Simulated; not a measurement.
Level of theory: DFT, PBEsol, scalar-relativistic, no spin polarisation; plane waves to 420 eV with PAW datasets, 10×10×10 k-mesh, Gaussian smearing of 0.05 eV; PAW files: the program's generated set soft_2.

A compound XB has these computed properties.

```yaml
Space_group: Cmcm (No. 63)
Conventional_cell: a = 3.662 Å, b = 13.245 Å, c = 3.233 Å, α = 90.00°, β = 90.00°, γ = 90.00°
Volume: 19.60 Å³/atom
Band_gap: zero (metallic)
Density_of_states_at_the_Fermi_level: 0.88 states/(eV·atom)
f_electrons_orthogonalised_atomic_orbitals: X 0.53
Formation_energy_from_the_elements_0_K_uncorrected: -0.29 eV/atom
Bulk_modulus_Birch–Murnaghan: 59 GPa
```

Sites: X on 4c, B on 4c.

Question: Which element is X?
A. Th
B. Pa
C. Ac
D. Ra

Answer: A. X is Th, so the compound is ThB.

The start was a prototype's sites filled with these elements, not a measured cell.

For elements this heavy, spin–orbit coupling would shift levels and gaps; it isn't included here.

Wall time of the runs with 4 atoms in the input, where recorded: PBEsol single point, 12 s; PBEsol fixed-volume relaxation (3 runs), 23 to 25 s each. They ran on 4 threads (processor not recorded). The times give a sense of scale, and aren't a controlled comparison. The program was a development build.
